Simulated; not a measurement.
**Bi2S3 — electric field gradients**

The cell is a COD entry, ions relaxed with PBE at fixed cell.

```cif
data_Bi2S3
_symmetry_space_group_name_H-M 'Pnma'
_symmetry_Int_Tables_number 62
_cell_length_a 11.3190
_cell_length_b 3.9920
_cell_length_c 11.1700
_cell_angle_alpha 90.000
_cell_angle_beta 90.000
_cell_angle_gamma 90.000
loop_
_atom_site_label
_atom_site_type_symbol
_atom_site_symmetry_multiplicity
_atom_site_Wyckoff_symbol
_atom_site_fract_x
_atom_site_fract_y
_atom_site_fract_z
Bi1 Bi 4 c 0.3383 0.2500 0.4682
Bi5 Bi 4 c 0.4870 0.7500 0.1751
S9 S 4 c 0.2841 0.7500 0.3075
S13 S 4 c 0.3779 0.2500 0.0564
S17 S 4 c 0.5499 0.2500 0.3708
```

One atom of each set is listed.

Method: Kohn–Sham DFT, r2SCAN, plane waves and PAW, scalar-relativistic, 500 eV cutoff, Γ-centred 3×7×3 k-points, Fermi–Dirac smearing 0.02 eV.

C_Q = eQV_zz/h, which is 24.18 MHz for Q = 1 b and V_zz = 10²¹ V/m²; η = (V_xx − V_yy)/V_zz.

Bi-209: I = 9/2, Q = -516.0 mb; 33S: I = 3/2, Q = -69.40 mb. Quadrupole moments are those of Pyykkö's year-2017 table.

(1) Give the quadrupolar parameters of the distinct sites.

Results:

(1) 

| site | atoms | first shell | V_zz (10²¹ V/m²) | η | C_Q (MHz) |
| --- | --- | --- | --- | --- | --- |
| Bi1 | 4 | 7 S at 2.63–3.31 Å | -21.9 | 0.08 | 273 |
| Bi5 | 4 | 7 S at 2.70–3.37 Å | 8.77 | 0.98 | -109 |
| S9 | 4 | 3 Bi at 2.73–2.75 Å | -2.75 | 0.20 | 4.61 |
| S13 | 4 | 5 Bi at 2.70–3.31 Å | -8.93 | 0.18 | 15.0 |
| S17 | 4 | 5 Bi at 2.63–3.04 Å | 4.51 | 0.84 | -7.56 |

At S9 V_zz stands upright on the plane through its three neighbours (within 2°).

Spin–orbit coupling is left out, which by the program's warning shifts gradients at and beside heavy atoms such as Bi by some per cent, and by up to a factor of two. Where η is near 1 the sign of V_zz means little.

The run took 2.1 min of wall time (4 min of CPU time) and 2.4 GiB at its peak, on 2 threads of Intel Xeon Processor @ 2.50GHz (Skylake/Cascade Lake) (x86_64; 62 cores open to the job, memory cap 5.0 GiB, no GPU), a shared host with a load of 0.7 a core.
